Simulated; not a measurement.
Relaxed candidate structures of SiS₂:

A. Ibam (No. 72), oI12, AFLOW prototype A2B_oI12_72_j_a (C42, as in SiS2); a = 5.8031 Å, b = 9.8918 Å, c = 5.5455 Å, α = 90.00°, β = 90.00°, γ = 90.00°; S 8j (0.200, 0.115, 0.000); Si 4a (0.000, 0.000, 0.250)

B. C2 (No. 5), mS12; a = 8.317 Å, b = 5.940 Å, c = 6.526 Å, α = 90.00°, β = 122.33°, γ = 90.00°; S 4c (0.135, 0.445, 0.840); S 4c (0.412, 0.453, 0.569); Si 4c (0.403, 0.603, 0.084)

C. I4₁md (No. 109), tI12; a = 6.817 Å, b = 6.817 Å, c = 9.298 Å, α = 90.00°, β = 90.00°, γ = 90.00°; S 8b (0.000, 0.207, 0.165); Si 4a (0.000, 0.000, 0.981)

Task: Order them by energy per atom (lowest first) at the level r2SCAN (plane waves to 500 eV, PAW, scalar-relativistic).

Result: A (reference, the lowest among the structures calculated here), B (+316 meV/atom), C (+638 meV/atom)

Task: Give each candidate's band gap.

Result: No candidate is metallic. A: 3.31 eV (no spin-orbit coupling); B: 2.07 eV (no spin-orbit coupling); C: 0.75 eV (no spin-orbit coupling).

1 run with a doubtful electronic state, a coarser numerical grid, an end not at rest or a source that can't be used is left out. 9 generated cells of layers, chains or molecules, poorly bound without dispersion, are left out. Each run could gain symmetry but not lose that of its start, so entries can be saddle points. A has the known C42 structure of SiS₂, chains of edge-sharing SiS₄ tetrahedra; B (from A with a Si and a S atom swapped) and C (drawn at random) are hypothetical. Energies are at zero temperature and pressure, without zero-point motion. Each cell has its own k-point mesh; energy differences are given only to the digits this allows. No spin polarisation in the result. No dispersion correction is included, so spacings between layers, chains or molecules are soft and tend to come out too large.
